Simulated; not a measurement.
A plane-wave DFT run (scalar-relativistic PAW potentials unless the input names others): input and command.

```yaml
crystal:
  lattice:
    - [-2.3133135864, 2.3133135864, 9.6957566489]
    - [2.3133135864, -2.3133135864, 9.6957566489]
    - [2.3133135864, 2.3133135864, -9.6957566489]
  atoms:
    - { symbol: Xx, position: [0.4205787695, 0.9205787695, 0.5] }
    - { symbol: Li, position: [0.6705787695, 0.6705787695, 0.0] }
    - { symbol: Ag, position: [0.2537693123, 0.7537693123, 0.5] }
    - { symbol: Ag, position: [0.5037693123, 0.5037693123, 0.0] }
    - { symbol: Sn, position: [0.828189622, 0.828189622, 0.0] }
    - { symbol: Sn, position: [0.578189622, 0.078189622, 0.5] }
    - { symbol: Sn, position: [0.9220312293, 0.4220312293, 0.5] }
    - { symbol: Sn, position: [0.1720312293, 0.1720312293, 0.0] }
basis:
  ecutwfc: 420
kpoints:
  mp_grid: { grid: [10, 10, 10] }
hamiltonian:
  xc: pbe
scf:
  occupations: { method: gaussian, width: 0.1 }
  max_iter: 80
output:
  forces: true
  eigenvalues: true
  stress: true
```

```bash
dft run input.yaml --threads 2 --pin off --max-ram 5120MiB --backend cpu --events-out ev --progress --plain --runs-dir out
```

Question: Will this input run?

Answer: The program refuses it, because of an unknown element (crystal.atoms[0].symbol: "Li" → "Xx"). With the sound run's settings it is accepted.

Abridged log:
```
Error: YAML parse error: error: line 7 column 17: `Xx` is not an element symbol (H … Og, case-exact)
 --> <input>:7:17
  |
5 |     - [2.3133135864, 2.3133135864, -9.6957566489]
6 |   atoms:
7 |     - { symbol: Xx, position: [0.4205787695, 0.9205787695, 0.5] }
  |                 ^ `Xx` is not an element symbol (H … Og, case-exact)
8 |     - { symbol: Li, position: [0.6705787695, 0.6705787695, 0.0] }
9 |     - { symbol: Ag, position: [0.2537693123, 0.7537693123, 0.5] }
  |
```